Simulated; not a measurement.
**Question.** Each is relaxed and computed with PBE (plane waves, PAW). Which is the only metal?
A) HfSi2, P6/mmm (Hf on 1a, Si on 2d)
B) HfSiO4, I4_1/amd (Hf on 4a, Si on 4b, O on 16h)
C) HfO2, Pca2_1 (Hf on 4a, O on 4a, O on 4a)
D) SiC, zinc blende

**Answer.** A, HfSi2, P6/mmm (Hf on 1a, Si on 2d). HfSi2: metal; HfSiO4: gap 5.31 eV (indirect); HfO2: gap 4.37 eV (indirect); SiC: gap 1.37 eV (indirect). Constructed cells (a structure type filled with these elements, in neither database checked): HfSi2, P6/mmm (Hf on 1a, Si on 2d). All cells were relaxed under the symmetry of their starts (and spin orders); stability against distortions was not tested throughout. Rows with no word on spin ran without spin polarisation. Scalar-relativistic: spin–orbit coupling is off unless named, which matters more the heavier the elements.

Potentials: the earlier of the program's two PAW sets.
